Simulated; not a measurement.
**Migration of Pb in ZrB2**

Level of theory: DFT PBE, scalar-relativistic, plane waves, PAW. (420 eV cutoff, 4×4×3 k-mesh, Gaussian smearing of 0.10 eV, no spin polarisation)

Host crystal, relaxed:

```
CELL_PARAMETERS angstrom
3.17098 0.00000 0.00000
-1.58549 2.74615 0.00000
0.00000 0.00000 3.54223
ATOMIC_POSITIONS crystal
Zr 0.00000 0.00000 0.00000
B 0.33333 0.66667 0.50000
B 0.66667 0.33333 0.50000
```

In a supercell of 24 host sites, Pb trades places with a neighbouring Zr vacancy, moving 3.17 Å between the relaxed ends. Climbing-image nudged elastic band at fixed cell with images 0 (start) to 6 (end), the path measured over all atoms, converged to 0.05 eV/Å; the order of the saddle wasn't checked, and the small cell leaves errors of about a tenth of an eV.

Supercell rows in host cell vectors: 0 -2 0; 2 2 0; 0 0 2. Pb was set at (0.000, 0.000, 0.000) of the host cell.

At the relaxed start Pb has 8 B at 2.63 Å, 4 B at 2.64 Å.

Spin-orbit coupling is left out, which matters for the bands and energies of heavy elements.

(1) How high is the barrier, and where does the atom pass?

Results:

(1) 1.06 eV at image 3, where Pb has 4 B at 2.22 Å, 2 Zr at 2.83 Å.

Cost: 1 run of about 34 core-minutes, on Intel Xeon Platinum 8259CL (Skylake/Cascade Lake) (shared hosts).